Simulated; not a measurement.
CrSBr:
```yaml
crystal:
  lattice:
    - [3.48737, 0.00000, 0.00000]
    - [0.00000, 4.66091, 0.00000]
    - [0.00000, 0.00000, 8.37269]
  atoms:
    - { symbol: Cr, position: [0.50000, 0.00000, 0.87847] }
    - { symbol: Cr, position: [0.00000, 0.50000, 0.12153] }
    - { symbol: S, position: [0.50000, 0.50000, 0.93252] }
    - { symbol: S, position: [0.00000, 0.00000, 0.06748] }
    - { symbol: Br, position: [0.00000, 0.00000, 0.66661] }
    - { symbol: Br, position: [0.50000, 0.50000, 0.33339] }
```

Relaxed with PBEsol. The run started spin-polarised and ended ferromagnetic.

Problem. Which orbitals make up the states near the band edges in PBEsol (plane waves, PAW)?

Solution. Top 1 eV of the valence band: Cr 3d 66 %, Br 4p 19 %, S 3p 12 %. Bottom 1 eV of the conduction band: Cr 3d 75 %, S 3p 11 %, Br 4p 6 %. Projections are on Löwdin-orthogonalised atomic valence shells; empty p or d shells of many metals are not among them.

Problem. Tabulate the density of states.

Solution. States/eV per cell of 6 atoms, in 0.25 eV bins, energy from the valence-band maximum.

| E (eV) | total | Cr 3d | Br 4p | S 3p |
|---|---|---|---|---|
| -7.90 | 0.00 | 0.00 | 0.00 | 0.00 |
| -7.65 | 0.00 | 0.00 | 0.00 | 0.00 |
| -7.40 | 0.00 | 0.00 | 0.00 | 0.00 |
| -7.15 | 0.00 | 0.00 | 0.00 | 0.00 |
| -6.90 | 0.00 | 0.00 | 0.00 | 0.00 |
| -6.65 | 0.02 | 0.00 | 0.00 | 0.01 |
| -6.40 | 0.56 | 0.09 | 0.04 | 0.36 |
| -6.15 | 1.87 | 0.32 | 0.14 | 1.21 |
| -5.90 | 2.44 | 0.38 | 0.19 | 1.62 |
| -5.65 | 2.74 | 0.36 | 0.23 | 1.88 |
| -5.40 | 2.73 | 0.45 | 0.40 | 1.63 |
| -5.15 | 2.90 | 0.52 | 0.56 | 1.61 |
| -4.90 | 4.46 | 0.68 | 1.32 | 2.16 |
| -4.65 | 5.79 | 0.99 | 2.49 | 1.99 |
| -4.40 | 5.25 | 1.05 | 2.31 | 1.66 |
| -4.15 | 6.27 | 1.75 | 2.28 | 2.03 |
| -3.90 | 4.78 | 1.36 | 1.88 | 1.38 |
| -3.65 | 6.46 | 1.76 | 2.80 | 1.70 |
| -3.40 | 6.45 | 1.73 | 3.12 | 1.37 |
| -3.15 | 7.25 | 1.71 | 3.63 | 1.69 |
| -2.90 | 6.70 | 1.40 | 3.53 | 1.56 |
| -2.65 | 6.01 | 1.14 | 2.92 | 1.79 |
| -2.40 | 8.11 | 1.60 | 3.97 | 2.35 |
| -2.15 | 5.90 | 1.13 | 2.92 | 1.71 |
| -1.90 | 5.24 | 1.13 | 2.30 | 1.69 |
| -1.65 | 2.23 | 0.29 | 0.94 | 0.95 |
| -1.40 | 3.77 | 2.07 | 0.70 | 0.91 |
| -1.15 | 5.92 | 4.46 | 0.63 | 0.66 |
| -0.90 | 5.62 | 4.10 | 0.77 | 0.59 |
| -0.65 | 8.80 | 5.58 | 1.84 | 1.11 |
| -0.40 | 1.55 | 0.87 | 0.39 | 0.25 |
| -0.15 | 0.19 | 0.10 | 0.06 | 0.03 |
| 0.10 | 0.00 | 0.00 | 0.00 | 0.00 |
| 0.35 | 0.36 | 0.25 | 0.03 | 0.04 |
| 0.60 | 1.13 | 0.73 | 0.08 | 0.17 |
| 0.85 | 1.40 | 0.98 | 0.08 | 0.20 |
| 1.10 | 5.60 | 4.38 | 0.32 | 0.51 |
| 1.35 | 6.17 | 4.47 | 0.48 | 0.82 |
| 1.60 | 6.52 | 4.28 | 0.71 | 1.11 |
| 1.85 | 12.37 | 9.68 | 0.96 | 1.24 |
| 2.10 | 4.79 | 3.68 | 0.26 | 0.65 |
| 2.35 | 2.45 | 1.48 | 0.14 | 0.64 |
| 2.60 | 3.02 | 1.88 | 0.17 | 0.71 |
| 2.85 | 3.27 | 2.17 | 0.24 | 0.58 |
| 3.10 | 4.38 | 2.83 | 0.34 | 0.86 |
| 3.35 | 2.57 | 1.58 | 0.19 | 0.62 |
| 3.60 | 1.39 | 0.79 | 0.07 | 0.44 |
| 3.85 | 0.58 | 0.32 | 0.02 | 0.19 |
| 4.10 | 0.00 | 0.00 | 0.00 | 0.00 |
| 4.35 | 0.00 | 0.00 | 0.00 | 0.00 |
| 4.60 | 0.01 | 0.00 | 0.00 | 0.00 |
| 4.85 | 0.14 | 0.00 | 0.00 | 0.00 |
| 5.10 | 0.54 | 0.01 | 0.01 | 0.02 |

Space group Pmmn. The first step of the workflow began from a Materials Project structure, measured or hypothetical; the Crystallography Open Database copy checked does not list it. Whether it is the stable phase at ambient conditions was not checked. Symmetry was held in the PBEsol relaxation; its stability against distortions is not shown here. The final state is ferromagnetic, chosen from 5 collinear starts compared on coarse meshes (ties went to the first, and starts can fall back to one state), not a proven ground state. No Hubbard U is applied. A crystal of weakly bound layers computed without a dispersion correction: the cell and the soft elastic constants depend strongly on that. Scalar-relativistic: spin–orbit coupling is off unless named, which matters more the heavier the elements.

Potentials: the later of the program's two PAW sets.
